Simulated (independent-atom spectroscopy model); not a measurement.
Calculated: angle-resolved photoelectron peak ratio of a uniform film on a substrate, with effective attenuation lengths from TPP-2M inelastic mean free paths (nominal band gaps) corrected for elastic scattering by the single-scattering albedo, Dirac-Hartree-Slater cross sections, magic-angle geometry in the dipole approximation. Angles are from the surface normal. Film ZnSe (5.23 g/cm³) on GaAs (5.32 g/cm³), photon energy 9251.7 eV, peaks Se 2s (film) and As 2s (substrate).

Attenuation lengths: 9.46 nm for the film peak in the film, 9.60 nm for the substrate peak in the film and 11.0 nm in the substrate.

Task: The model is R = R∞·[1 − exp(−d/(L_f cos θ))]/exp(−d/(L_s cos θ)), with L_f and L_s the lengths of the film and substrate peaks in the film, and R∞ = 0.9271 the ratio of the two bulk signals. How thick is the film?

```
emission angle (°)  film/substrate ratio
                 0                0.0441
                10                0.0448
                20                0.0470
                30                0.0511
                40                0.0580
                45                0.0630
                50                0.0695
                55                0.0782
```

Result: d = 0.44 nm. At normal emission 1 − exp(−d/L_f) = 0.0455 and exp(−d/L_s) = 0.955, which gives R ≈ 0.0441.
